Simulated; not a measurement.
Te$_{2}$Ru (Pnnm), relaxed with PBE (plane waves, PAW): a = 5.3479 Å, b = 6.4668 Å, c = 4.0676 Å, α = β = γ = 90.00°.

- gap (eV) = 0.28
- ΔH_f (eV/atom) = -0.31

Q: The same phase is relaxed and computed with r²SCAN in the same code. What are the cell and these values now?

A: a = 5.3341 Å, b = 6.4411 Å, c = 4.0393 Å, α = 90.00°, β = 90.00°, γ = 90.00°.

- gap (eV) = 0.52
- ΔH_f (eV/atom) = -0.40

Standing as an ambient phase not checked: Te2Ru, Pnnm (Te on 4g, Ru on 2a). All cells were relaxed under the symmetry of their starts (and spin orders); stability against distortions was not tested throughout. Rows with no word on spin ran without spin polarisation. Scalar-relativistic: spin–orbit coupling is off unless named, which matters more the heavier the elements.

Potentials: the earlier of the program's two PAW sets. The files were generated under PBE; for other functionals the program regenerates the frozen cores, and for LDA and PBEsol the local potential too.

The program is a plane-wave DFT code.

Formation energies count from the lowest solids of the elements computed at the same level, not from gases.
